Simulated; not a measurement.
AgI:
```yaml
crystal:
  lattice:
    - [0.00000, 3.28824, 3.28824]
    - [3.28824, 0.00000, 3.28824]
    - [3.28824, 3.28824, 0.00000]
  atoms:
    - { symbol: Ag, position: [0.00000, 0.00000, 0.00000] }
    - { symbol: I, position: [0.25000, 0.25000, 0.25000] }
```

Relaxed with r²SCAN.

Problem. Decompose the optical modes at the zone centre into irreducible representations, and say which are infrared and Raman allowed.

Solution. Point group -43m: Γ_opt = T2. Infrared: T2. Raman: T2.

Problem. Assign frequencies (DFPT, the unnamed program at the r²SCAN level (PAW); without the LO–TO term).

Solution. T2 96 cm⁻¹.

Space group F-43m (zinc blende). The r²SCAN relaxation kept the symmetry of its start; phonons on a q-mesh show no instability. The run is not spin-polarised. Spin–orbit coupling is left out wherever it is not named.

Potentials: the later of the program's two PAW sets.
